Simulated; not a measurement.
**HfO2: computed property card**

HfO₂:
```
CELL_PARAMETERS angstrom
      0.00000     2.52226     2.52226
      2.52226     0.00000     2.52226
      2.52226     2.52226     0.00000
ATOMIC_POSITIONS crystal
  Hf 0.00000 0.00000 0.00000
  O  0.75000 0.75000 0.75000
  O  0.25000 0.25000 0.25000
```

Space group Fm-3m (No. 225), fluorite; conventional cell a = b = c = 5.0445 Å, α = β = γ = 90.00°.

Method: PBEsol in a plane-wave PAW code. Geometry: relaxed at this level of theory. Other levels are named where they apply.

Cell and energy:

```json
{
  "volume_per_atom": "10.70 Å³",
  "density": "10.89 g/cm³",
  "Formation energy from the elements (no fitted shifts)": "-3.45 eV/atom"
}
```

Electronic structure:

```json
{
 "band_gap": "3.69 eV (direct)",
 "valence_band_maximum": "at X",
 "conduction_band_minimum": "at X (3 equivalent valleys)",
 "electron_effective_mass": "0.70, 0.70, 1.1 mₑ (principal values)",
 "Electron effective mass with spin–orbit coupling": "0.71, 0.71, 1.1 mₑ (principal values)",
 "hole_effective_mass": "0.28, 3.0, 3.0 mₑ (principal values)",
 "Hole effective mass with spin–orbit coupling": "0.28, 3.0, 3.0 mₑ (principal values)",
 "HSE06 gap on the PBEsol cell": "5.43 eV",
 "Gap with spin–orbit coupling": "3.69 eV"
}
```

Mechanics:

```json
{
  "Bulk modulus (Birch–Murnaghan fit)": "264 GPa",
  "Pressure derivative B′": "4.2",
  "Elastic constants (relaxed ions, GPa)": "C11 = 576, C12 = 109, C44 = 69.8",
  "mechanical_stability": "stable (all eigenvalues of C positive)",
  "hill_bulk_and_shear_moduli": "265 and 116 GPa",
  "Young's modulus": "304 GPa",
  "Poisson's ratio": "0.31",
  "debye_temperature_from_the_elastic_constants": "493 K"
}
```

Dielectric response:

```json
{
 "Electronic dielectric constant ε∞ (DFPT)": "5.38",
 "Born charges (a third of the trace)": "Hf +5.56, O -2.78 e"
}
```

This is a known high-temperature phase of the composition, computed here at zero pressure and temperature. Symmetry was held in the PBEsol relaxation; its stability against distortions is not shown here. The run is not spin-polarised. The references are the lowest solids computed at this level, not always the standard phases (solids in place of the gases). Scalar-relativistic: spin–orbit coupling is off unless named, which matters more the heavier the elements.

Potentials: the earlier of the program's two PAW sets. The files were generated under PBE; for other functionals the program regenerates the frozen cores, and for LDA and PBEsol the local potential too.
